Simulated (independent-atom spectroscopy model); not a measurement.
## Microprobe k-ratios of Ba₂ScNbO₆

Material: Ba₂ScNbO₆, density 5.933 g/cm³ (from a DFT-relaxed cell). k-ratios are calculated against notional pure-element standards by Monte Carlo with 8000 tracks; absorption is included, secondary fluorescence is not, and H to Be give no line. Absorption of lines under 1 keV comes from tables that are poor there, so their k-ratios are uncertain by tens of per cent; lines near an edge of the matrix are ill-defined too.

Input settings:

```yaml
task: "epma"
elements: ["Ba", "Sc", "Nb", "O"]
counts: [2, 1, 1, 6]
density: 5.933   # g/cm^3
beam_energy: 10.0   # keV
take_off_angle: 52.5   # deg
```

Beam 10 keV at normal incidence, take-off angle 52.5°.

| line | mass share (%) | k-ratio | k / mass fraction | escaping fraction | mean depth (nm) |
| --- | --- | --- | --- | --- | --- |
| Ba Lα | 54.0 | 0.456 | 0.84 | 0.97 | 110 |
| Sc Kα | 8.8 | 0.0962 | 1.09 | 0.97 | 120 |
| Nb Lα | 18.3 | 0.165 | 0.90 | 0.87 | 140 |
| O Kα | 18.9 | 0.139 | 0.74 | 0.47 | 170 |

Run: 0.51 s of CPU time on 1 thread of Intel(R) Xeon(R) Processor @ 2.60GHz (shared host), peak memory 0.87 GiB. The time includes the standards where they had not yet been cached.
